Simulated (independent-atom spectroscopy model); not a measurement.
DyCrO₃: X-ray fluorescence

Material: DyCrO₃, density 7.979 g/cm³ (from a DFT-relaxed cell). Calculated with the Sherman equation for a thick sample under monochromatic light: primary fluorescence only, ideal detector. Only a fixed set of main lines is modelled (Kα, Kβ; from Sc Lℓ, Lη, Lα, Lβ1-4,6,15, Lγ1-3; from Gd Mα and Mβ, which are rough), and Siegbahn partners within 80 eV are merged at their weighted mean. Lines under 1 keV or 0.3 % are left out.

Input settings:

```yaml
task: "xrf"
elements: ["Dy", "Cr", "O"]
counts: [1, 1, 3]
density: 7.979   # g/cm^3
photon_energy: 12.0   # keV
incidence_angle: 45   # deg
take_off_angle: 45   # deg
```

Conditions: 12 keV photons, incidence 45°, take-off 45° from the surface.

| energy (keV) | assignment | relative intensity | depth (μm) |
| --- | --- | --- | --- |
| 1.291 | Dy Mα1,2 | 0.93 | 0.39 |
| 5.412 | Cr Kα1,2 | 52.6 | 2.5 |
| 5.743 | Dy Lℓ | 4.6 | 2.7 |
| 5.947 | Cr Kβ1,3 | 7.8 | 2.9 |
| 6.491 | Dy Lα1,2 | 100.0 | 2.5 |
| 6.534 | Dy Lη | 1.6 | 2.5 |
| 7.204 | Dy Lβ4 | 10.9 | 2.9 |
| 7.248 | Dy Lβ1 | 70.8 | 3.0 |
| 7.370 | Dy Lβ3 | 15.7 | 3.0 |
| 7.374 | Dy Lβ6 | 1.2 | 3.0 |
| 7.636 | Dy Lβ2,15 | 21.9 | 3.2 |
| 8.426 | Dy Lγ1 | 10.6 | 2.5 |
| 8.737 | Dy Lγ2,3 | 4.9 | 2.3 |

The depth is the 1/e sampling depth of each line in this geometry.

No peak is listed for O: its lines are not excited, lie outside the range or fall under the cut.
